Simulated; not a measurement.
The slice is one period of a {100} plane through atoms; its size isn't given.

The numbers are results of PBEsol (plane waves to 420 eV, PAW, scalar-relativistic), not measurements. Inside the PAW spheres the values are not all-electron values, and peaks at nuclei hang on which shells count as valence.

```
|99999876544333322233334456789999|
|99999876544333322233334456789999|
|99999875443333222223333445789999|
|99998765433332222222333345678999|
|98887654433322222222233344567888|
|87776544333222222222223334456777|
|66655443322222111112222233445566|
|55544433222211111111122223344455|
|44443332222111111111112222333444|
|44433332221111100011111222333344|
|33333322211110000000111122233333|
|33333222111100000000011112223333|
|33332222111000000000001112222333|
|33322221111000000000001111222233|
|32222221110000000000000111222222|
|22222221110000000000000111222222|
|32222221110000000000000111222222|
|33322221111000000000001111222233|
|33332222111000000000001112222333|
|33333222111100000000011112223333|
|33333322211110000000111122233333|
|44433332221111100011111222333344|
|44443332222111111111112222333444|
|55544433222211111111122223344455|
|66655443322222111112222233445566|
|87776544333222222222223334456777|
|98887654433322222222233344567888|
|99998765433332222222333345678999|
|99999875443333222223333445789999|
|99999876544333322233334456789999|
|99999876544333322233334456789999|
|99999986544333332333334456899999|
```
Scale: ten equal steps from -1.46 (start of '0') to 0.65 (end of '9'), in the order '0123456789'. Values: log₁₀ of the valence density in e/Å³. The map has 32 points along u (one character each, u = 0 at the left) and 32 along v (v = 0 in the bottom row). The scale is logarithmic, as a density can span decades between atoms and voids.

```
|xxxx@@%=::-=+=-:::-=+=-::=#@@xxx|
|xxxx@@#=::-===-:::-===-::=#@@xxx|
|xxx@@%+-::-===-:::-===-::-+%@@xx|
|@@@@%*-:.:-===-:::-===-:.:-*%@@@|
|@@@%*=:..:-==--:::--==-:..:=*%@@|
|%%#+-:...:-=---:::---=-:...:-+#%|
|+==-:...::----:::::----::...:-==|
|-:::...::----:::.:::----::...:::|
|::::::::---:::.....:::---:::::::|
|----------:::.......:::---------|
|=======--:::...   ...:::--======|
|++====---::..       ..::---====+|
|=====---::..         ..::---====|
|-------::...         ...::------|
|:::::::::..           ..::::::::|
|::::::::...           ...:::::::|
|:::::::::..           ..::::::::|
|-------::...         ...::------|
|=====---::..         ..::---====|
|++====---::..       ..::---====+|
|=======--:::...   ...:::--======|
|----------:::.......:::---------|
|::::::::---:::.....:::---:::::::|
|-:::...::----:::.:::----::...:::|
|+==-:...::----:::::----::...:-==|
|%%#+-:...:-=---:::---=-:...:-+#%|
|@@@%*=:..:-==--:::--==-:..:=*%@@|
|@@@@%*-:.:-===-:::-===-:.:-*%@@@|
|xxx@@%+-::-===-:::-===-::-+%@@xx|
|xxxx@@#=::-===-:::-===-::=#@@xxx|
|xxxx@@%=::-=+=-:::-=+=-::=#@@xxx|
|xxxx@@%+-:-=+=-:::-=+=-:-+%@@xxx|
```
Scale: ten equal steps from 0.09 (start of ' ') to 0.71 (end of '@'), in the order ' .:-=+*#%@'. Values: electron localisation function (ELF). The map has 32 points along u (one character each, u = 0 at the left) and 32 along v (v = 0 in the bottom row). Points within 0.5 Å of a nucleus are blanked (x), as the pseudised field means little there.

**Question.** Which relaxed crystal do these maps come from?
A) hypothetical Ti (diamond)
B) hypothetical Be (diamond)
C) hypothetical Ta (diamond)

**Answer.** C, hypothetical Ta (diamond). Atoms on the slice: Ta at (0.00, 0.00)

All were relaxed with their symmetry unable to fall. Be was placed on the diamond prototype; in this space group it isn't among the measured cells at hand, so it is a hypothetical phase, unless it forms under other conditions; the measured ambient cells at hand have space group No. 194. Spin-orbit coupling is left out. Ta is run without spin polarisation. Ta was placed on the diamond prototype; in this space group it isn't among the measured cells at hand, so it is a hypothetical phase, unless it forms under other conditions; the measured ambient cells at hand have space group No. 229. Ti is run without spin polarisation. Ti was placed on the diamond prototype; in this space group it isn't among the measured cells at hand, so it is a hypothetical phase, unless it forms under other conditions; Ti has space group No. 194 at ambient conditions and No. 229 at high temperature.
